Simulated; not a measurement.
A generated cell, not matched to a known phase here, of Ba3Ca: Fm-3m (No. 225), cF16; a = b = c = 9.7060 Å, α = β = γ = 90.00°; Ba 8c (0.250, 0.250, 0.250); Ba 4b (0.500, 0.500, 0.500); Ca 4a (0.000, 0.000, 0.000). The numbers are results of PBE (plane waves to 420 eV, PAW, scalar-relativistic), not measurements. Element references, the lowest calculated here: Ba (Im-3m), Ca (Fm-3m).

Q: What is the computed formation energy of this Fm-3m form of Ba3Ca from the elements (PBE)?

A: 0.03 eV/atom.

Q: How does this cell stand against the other phases calculated?

A: It lies 0.03 eV/atom above their hull: Ba3Ca → 3 Ba + Ca (Ca Fm-3m, Ba Im-3m) releases that much. A lower structure of this composition may exist.

This is the hull of the energies calculated here, no anion corrections; phases that were not calculated are missing from it. Values are rounded to 0.01 eV/atom. Not shown to be the ambient phase of their composition (a lower form may be missing, and a cell relaxed within its start's symmetry can be a saddle point): Ba3Ca (Fm-3m). The compounds carry no spin polarisation.
